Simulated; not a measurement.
Input file for the program:

Input:
```yaml
crystal:
  lattice:
    - [0.0, 1.778441914, 1.778441914]
    - [1.778441914, 0.0, 1.778441914]
    - [1.778441914, 1.778441914, 0.0]
  atoms:
    - { symbol: C, position: [0.5, 0.5, 0.5] }
    - { symbol: C, position: [0.75, 0.75, 0.75] }
kpoints:
  mp_grid: { grid: [13, 13, 13] }
  band_path:
    path:
      - [[0.0, 0.0, 0.0], [0.5, 0.0, 0.5], [0.625, 0.25, 0.625]]  # Γ-X-U
      - [[0.375, 0.375, 0.75], [0.0, 0.0, 0.0], [0.5, 0.5, 0.5], [0.5, 0.25, 0.75], [0.5, 0.0, 0.5]]  # K-Γ-L-W-X
      - [VBM, CBM]
    npoints: 18
basis: { xc_grid: 2 }
hamiltonian:
  xc: pbe
  dispersion: d3bj
  pseudopotentials: { kind: paw }
scf:
  n_extra_bands: 8
  convergence: { dr2_threshold: 0.0000000001 }
  occupations: { method: fixed }
checkpoint: { write: static.run }
output:
  forces: true
  stress: true
  eigenvalues: true
  cutoff_correction: 700 eV
  dos:
    e_range: [-15.0, 12.0]
    de: 0.05
    nscf_kmesh: { grid: [20, 20, 20] }
    projected: { site_lists: { cell: [C] } }
```

Output (shortened):

```
Pseudopotential: C, paw, valence charge 4
Functional definition: PBE
Crystal: 2 atoms, lattice volume = 11.250 Å³
Basis set: ecut = 420 eV, 229 PW (Γ), exchange–correlation on 36×36×36 points (8 copies of the dense FFT grid, shifted against one another)
Bands: 12, of which v1, the nominal top of the filled ones, is band 4 counted from 1 (3 counted from 0)
Symmetry: 48 space group operations
Space group: Fd-3m (ITA 227), of the structure as read, at distance tolerance 2.2e-5 Å
k-points: 84 of 2197
SCF iter   1: F=—  HF=-501.999114 eV  |F-HF|=—  |Δ(HF+E_count)|=         —  Δρ=1.70e-3  dr2=6.28e-5  ethr=1.77e-3  ⟨swp⟩=4.0  Hψ=4800  notcnv=0  defer=468
preconditioner: auto → none
SCF iter   2: F=—  HF=-501.999159 eV  |F-HF|=—  |Δ(HF+E_count)|=   4.45e-5  Δρ=8.90e-4  dr2=1.91e-5  ethr=7.85e-7  ⟨swp⟩=2.0  Hψ=2004  notcnv=0  defer=477
SCF iter   3: F=—  HF=-501.999219 eV  |F-HF|=—  |Δ(HF+E_count)|=   6.00e-5  Δρ=1.67e-4  dr2=2.52e-6  ethr=2.38e-7  ⟨swp⟩=2.0  Hψ=1200  notcnv=0  defer=479
SCF iter   4: F=—  HF=-501.999218 eV  |F-HF|=—  |Δ(HF+E_count)|=   1.05e-6  Δρ=8.00e-5  dr2=5.75e-7  ethr=3.15e-8  ⟨swp⟩=1.0  Hψ=756  notcnv=0  defer=252
SCF iter   5: F=—  HF=-501.999218 eV  |F-HF|=—  |Δ(HF+E_count)|=   4.96e-8  Δρ=9.04e-6  dr2=6.20e-9  ethr=7.19e-9  ⟨swp⟩=2.3  Hψ=1087  notcnv=0  defer=252
SCF iter   6: F=—  HF=-501.999218 eV  |F-HF|=—  |Δ(HF+E_count)|=   1.57e-9  Δρ=2.07e-6  dr2=3.41e-10  ethr=7.75e-11  ⟨swp⟩=2.0  Hψ=987  notcnv=0  defer=252
SCF iter   7: F=-501.999218 eV  HF=-501.999218 eV  |F-HF|=5.68e-12  |Δ(HF+E_count)|=  1.05e-10  Δρ=3.75e-7  dr2=1.28e-11  ethr=1.25e-12  ⟨swp⟩=8.8  Hψ=4867  notcnv=0
SCF 1 converged in 7 iterations: F = -501.999218 eV  dr2 = 1.28e-11
NSCF: frozen V_eff on 16 k-points
NSCF: frozen V_eff on 16 k-points
NSCF: frozen V_eff on 16 k-points
NSCF: frozen V_eff on 13 k-points
NSCF: frozen V_eff on 7 k-points
NSCF: frozen V_eff on 4 k-points
NSCF: frozen V_eff on 7 k-points
NSCF: frozen V_eff on 4 k-points
NSCF: frozen V_eff on 7 k-points
NSCF: frozen V_eff on 2 k-points
NSCF: frozen V_eff on 5 k-points
NSCF: frozen V_eff on 5 k-points
NSCF: frozen V_eff on 2 k-points
NSCF: frozen V_eff on 5 k-points
NSCF: frozen V_eff on 2 k-points
NSCF: frozen V_eff on 4 k-points
NSCF: frozen V_eff on 129 k-points
NSCF: frozen V_eff on 256 k-points
SCF converged after 7 iterations
Free energy (F): -501.999218 eV
Harris-Foulkes:  -501.999218 eV  (|F-HF|=5.68e-12)
Internal energy: -501.999218 eV  (E = F + TS)
E sigma→0 (E₀):  -501.999218 eV
Estimated correction to a cutoff of 700 eV: -0.007718 eV
Fermi energy:    13.466357 eV
--- Per-component energies (eV) ---
  E_band       = 35.498623
  E_kinetic    = 185.110359
  E_local      = -121.794463  (includes V_loc(G=0)·N_el)
  E_nonlocal   = 53.418081
  E_hartree    = 26.652637
  E_xc         = -97.580529
  E_vxc        = -121.153037  (∫ρ·V_xc dr)
  E_paw        = -198.493913  (= ΣΔE_a)
  E_vpaw       = -13.387577  (= ΣTr[D̂ρ^β])
  E_aug_tail   = 0.000017  (compensation charges beyond the density's cutoff)
  E_ewald      = -348.925569
  E_disp       = -0.385839  (pairwise vdW)
  E_smearing   =  0.000000  (= −TS)
  E_closure    =  0.000000  (closes the sum)
  Σ components = -501.999218   (vs F -501.999218, Δ=0.00e0)
  [band-id]    e_kinetic+e_local+e_nonlocal+2·e_hartree+e_vxc+e_vpaw+e_augmentation_tail = 35.498655   (vs E_band 35.498623, Δ=3.13e-5)
--- Forces (eV/Å), atoms counted from 1 ---
  atom   1  C      0.00000000     0.00000000     0.00000000
  atom   2  C      0.00000000     0.00000000     0.00000000
  max |Σ_I F_I| component: 1.85e-16 eV/Å
--- Stress (GPa, compression-positive) ---
        0.003549       0.000000       0.000000
        0.000000       0.003549       0.000000
        0.000000       0.000000       0.003549
  P = ⅓ Tr σ = 0.0035 GPa (0.035 kbar)
--- Band table (eV; the first three rows and the last of 84) ---
  k-point 0: bands = ["-8.1242", "13.4664", "13.4664", "13.4664", "19.0835", "19.0835", "19.0835", "26.9344", "32.8263", "40.0768", "40.0768", "41.0443"]
  k-point 1: bands = ["-7.9595", "12.3926", "13.1847", "13.1847", "19.4522", "19.4522", "19.7207", "27.0713", "33.1038", "38.0942", "38.0942", "40.4423"]
  k-point 2: bands = ["-7.4669", "10.1107", "12.5500", "12.5500", "20.2864", "20.2864", "20.7599", "27.4690", "33.7215", "36.5044", "36.5044", "39.4968"]
  k-point 83: bands = ["0.6338", "2.0908", "4.7425", "5.7288", "23.6968", "23.7961", "25.6490", "26.9453", "33.9514", "35.7223", "42.9512", "44.8876"]
```

Cost: very roughly 4 core-seconds on shared cores.

The cell was relaxed with PBE+D3(BJ) under the symmetry of its start.

Potentials: the later of the program's two PAW sets.

The program is a plane-wave DFT code.
